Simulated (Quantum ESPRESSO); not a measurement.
Field gradients of CsCdBrCl₂ from the PAW reconstruction of the field gradient on a scalar-relativistic PBE ground state (a modified build of Quantum ESPRESSO, JTH datasets). The input of pw.x:

```
&CONTROL
  calculation = 'scf'
  prefix = 'x'
  pseudo_dir = './pseudo'
  outdir = './out'
  tprnfor = .true.
/
&SYSTEM
  ibrav = 0
  nat = 5
  ntyp = 4
  ecutwfc = 50
  ecutrho = 200
  occupations = 'fixed'
  nbnd = 25
/
&ELECTRONS
  conv_thr = 1e-11
/
ATOMIC_SPECIES
Cs 132.905 Cs.GGA_PBE-JTH.UPF
Cd 112.414 Cd.GGA_PBE-JTH.UPF
Br 79.904 Br.GGA_PBE-JTH.UPF
Cl 35.450 Cl.GGA_PBE-JTH.UPF
CELL_PARAMETERS angstrom
    5.592094003000     0.000000000000     0.000000000000
    0.000000000000     5.342151621000     0.000000000000
    0.000000000000     0.000000000000     5.342151621000
ATOMIC_POSITIONS crystal
Cs     0.000000000000     0.000000000000     0.000000000000
Cd     0.500000000000     0.500000000000     0.500000000000
Br     0.000000000000     0.500000000000     0.500000000000
Cl     0.500000000000     0.000000000000     0.500000000000
Cl     0.500000000000     0.500000000000     0.000000000000
K_POINTS automatic
4 4 4 0 0 0
```
The cell was made here from a computed Materials Project entry: one of 3 Cl replaced by Br, cell and atoms relaxed (PBE without dispersion, pw.x of Quantum ESPRESSO, symmetry kept). The parent is CsCdCl3 in Pm-3m; whether this form has been observed was not checked. The swapped cell is a model, not a known phase. Stability against distortions was not tested.

Vzz is the sum of three terms, each taken along its main axis: the smooth valence density, the ions (nucleus and frozen core) with the augmentation charges of all other spheres, and the all-electron minus smooth density in the atom's own sphere. The split hangs on the datasets.  Cores are frozen. Against all-electron runs on small test molecules, this scheme's |Vzz| missed by −5 % on Br, −3 to −9 % on Cl. Cs, Cd had no test against all-electron runs. Spin–orbit coupling is left out, a limit on Cs.

```csv
site,smooth valence density,ions and other spheres,own sphere,Vzz (a.u.)
Cs (atom 1),-0.003,0.003,?,?
Cd (atom 2),0.037,-0.041,?,?
Br (atom 3),-0.098,0.176,?,?
"Cl (atoms 4, 5)",-0.095,0.208,?,?
```

Q: Complete the blanks.

A: 
- Cs (atom 1), own sphere: 0.065
- Cs (atom 1), Vzz (a.u.): 0.065
- Cd (atom 2), own sphere: 0.060
- Cd (atom 2), Vzz (a.u.): 0.057
- Br (atom 3), own sphere: 2.947
- Br (atom 3), Vzz (a.u.): 3.025
- Cl (atoms 4, 5), own sphere: 1.398
- Cl (atoms 4, 5), Vzz (a.u.): 1.512
